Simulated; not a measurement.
InHO$_{2}$ in space group Pnnm (No. 58; In on 2a, H on 2c, O on 4g) at seven volumes, r²SCAN (plane waves, PAW), shape and atoms relaxed at each. One row is withheld.

```csv
V (Å³/atom),P (GPa),gap on the k-mesh (eV)
8.906,20.58,3.38
9.200,12.55,3.13
9.493,5.75,2.90
9.787,0.01,2.68
10.080,-4.85,2.46
10.374,?,?
10.668,-12.35,2.07
```

Problem. Fit the shown pressures and predict the withheld one.

Solution. P = (3/2)B₀(x^(7/2) − x^(5/2))[1 + (3/4)(B′ − 4)(x − 1)] with x = (V₀/V)^(2/3). Least squares on the six rows gives V₀ = 9.787 Å³/atom, B₀ = 175 GPa, B′ = 4.64. At V = 10.374, x = 0.9619 and P = -8.91 GPa. The run itself gave -8.93 GPa.

Problem. Do the same for the gap.

Solution. A parabola in y = ln(V/V₀) gives E_g = 2.68 + (-7.2)y + (2)y² eV; at y = 0.0582 that is 2.26 eV. The run gave 2.26 eV.

The workflow started from a Materials Project entry (that database holds measured and hypothetical structures alike); the Crystallography Open Database copy checked does not list it. COD files the formula under space group No. 31, so this cell is another polymorph or a model. Its standing as an ambient phase is unchecked. The r²SCAN relaxation kept the symmetry of its start; whether a distortion lowers the energy is not shown. Spin–orbit coupling is left out wherever it is not named.

Potentials: the later of the program's two PAW sets.
